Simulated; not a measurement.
Rb (bcc (W type)), relaxed and computed with several functionals (plane waves, PAW). Much of their spread follows the volume that each gives.

| functional | V (Å³/atom) | K_Hill (GPa) |
|---|---|---|
| PBEsol | 86.53 | 2.9 |
| r²SCAN | 94.93 | 2.6 |
| PBE | 91.19 | ? |
| PBE+D3(BJ) | 85.86 | 3.1 |

Q: Fit a straight line to ln K against ln V and predict the withheld value.

A: Least squares on the 3 shown rows: ln K = -1.51 × ln V + (7.829), with a scatter of 2 %. For PBE this gives 2.8. The run itself gave 2.8, within the scatter.

All cells were relaxed under the symmetry of their starts (and spin orders); stability against distortions was not tested throughout. Spin–orbit coupling is left out wherever it is not named.

Potentials: the earlier of the program's two PAW sets. The files were generated under PBE; for other functionals the program regenerates the frozen cores, and for LDA and PBEsol the local potential too.

The program is a plane-wave DFT code.
